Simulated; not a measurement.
Calculated ¹¹⁹Sn Mössbauer parameters for SnO under strain

Cell: a refined structure from the COD, relaxed with PBE at fixed cell and then changed (z stretched by 1 %, ions relaxed).

```
Sn O
1.0
     3.79860    0.00000    0.00000
     0.00000    3.79860    0.00000
     0.00000    0.00000    4.88921
Sn O
2 2
Cartesian
  1.8993 0.0000 1.1749
  0.0000 1.8993 3.7144
  0.0000 0.0000 0.0000
  1.8993 1.8993 0.0000
```

Sites (sets of like atoms) are named by element and the number of their first atom in this list.

Computed with an electronic-structure code: DFT, PBE, plane waves and PAW, scalar-relativistic, 420 eV cutoff, Γ-centred 12×12×10 k-points, Fermi–Dirac smearing 0.05 eV.

Isomer shifts (against SnO₂) follow from the electron density at the nucleus, δ = α(ρ − ρ₀), with α = 0.099 mm s⁻¹ a₀³ and ρ₀ = 183191.44 a₀⁻³ from a line fitted to 8 measured compounds at this level of theory (rms miss 0.12 mm/s). ΔE_Q = ½eQV_zz(1 + η²/3)^½ with Q = -0.132 b for the 23.9 keV state.

Q: What would the ¹¹⁹Sn spectrum's parameters be?

A: 

```csv
site,atoms,first shell,ρ − ρ₀ (a₀⁻³),δ (mm/s),ΔE_Q (mm/s),η
Sn,"1, 2",4 O at 2.23 Å,27.3,2.69,1.48,0.00
```

The shift of Sn is typical of Sn(II), and the large splitting points to a stereochemically active lone pair.

With no gap above 0.1 eV, as in a metal, the gradients can converge slowly in k. Without spin–orbit coupling (the program notes it for Sn) the gradients can shift by some per cent, and by up to a factor of two, as the program warns. Semilocal functionals make gaps too small and can close them, so the real compound need not be a metal.

The relaxation (4 steps) took 31 s of wall time (31 s of CPU time) and 0.61 GiB at its peak, on 1 thread of Intel Xeon 6975P-C (Granite Rapids) (x86_64; 16 cores open to the job, memory cap 3.0 GiB, no GPU), a shared host with a load of 0.6 a core.
